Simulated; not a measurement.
# AcS₂ in the CdI2-type structure

The computed numbers are results of PBE, scalar-relativistic (no spin polarisation) in a plane-wave PAW code at 600 eV, Γ-centred 8×8×6 mesh, 0.05 eV Gaussian smearing. The datasets are the program's generated set soft_2.

```xyz
3
Lattice="4.6300 0.0000 0.0000 -2.3150 4.0097 0.0000 0.0000 0.0000 5.4714" Properties=species:S:1:pos:R:3 pbc="T T T"
Ac    0.0000    0.0000    0.0000
S     0.0000    2.6731    1.3462
S     2.3150    1.3366    4.1252
```

The start was a prototype's sites filled with these elements, not a measured cell.

The pressure at this geometry is -0.8 GPa.

Problem. Which orbitals carry the states at the Fermi level, and how many states are there?

Solution. Within 0.1 eV of it: S 3p 90 % (shares among the projected shells). The density of states at the Fermi level is about 5.5 states/eV per cell, averaged over 0.3 eV.

Density of states (tetrahedra, averaged over 0.5 eV; states/eV per cell of 3 atoms; energy in eV from the Fermi level; projections on Löwdin-orthogonalised atomic orbitals, summed over sites):

```csv
E,total,S 3p,Ac 6d,Ac 5f,Ac 7s,Ac 6p
-2.60,0.03,0.02,0.01,0.00,0.00,0.00
-2.10,3.31,2.37,0.51,0.08,0.26,0.01
-1.60,5.14,3.81,0.98,0.10,0.12,0.06
-1.10,3.76,2.97,0.54,0.10,0.04,0.07
-0.60,5.40,4.50,0.43,0.25,0.04,0.11
-0.10,6.01,5.28,0.25,0.31,0.02,0.09
0.40,0.35,0.31,0.00,0.02,0.00,0.00
0.90,0.00,0.00,0.00,0.00,0.00,0.00
1.40,0.00,0.00,0.00,0.00,0.00,0.00
1.90,0.00,0.00,0.00,0.00,0.00,0.00
2.40,0.00,0.00,0.00,0.00,0.00,0.00
2.90,0.00,0.00,0.00,0.00,0.00,0.00
3.40,0.73,0.06,0.55,0.03,0.06,0.00
3.90,2.27,0.17,1.59,0.16,0.20,0.00
4.40,3.42,0.33,2.38,0.35,0.15,0.00
4.90,2.85,0.22,1.91,0.41,0.14,0.00
```

The calculation's cell holds 33 valence electrons, an odd number. Without magnetic order each band takes two, so one stays part-filled and the crystal must be a metal. A formal count (Ac³⁺, S²⁻) falls 1 electron a formula unit short of closing the anions' shells, so the anion bands keep holes, which fits the metal found.

These numbers lack spin–orbit coupling. Spin polarisation wasn't tried. The structure is layered, and this functional has no dispersion term, so the layers' spacing is poorly fixed, often too long, and so is what hangs on it.

Time and hardware: the PBE single point behind this (3 atoms in its input) needed 82 s on 2 threads (processor not recorded). The program was a development build.
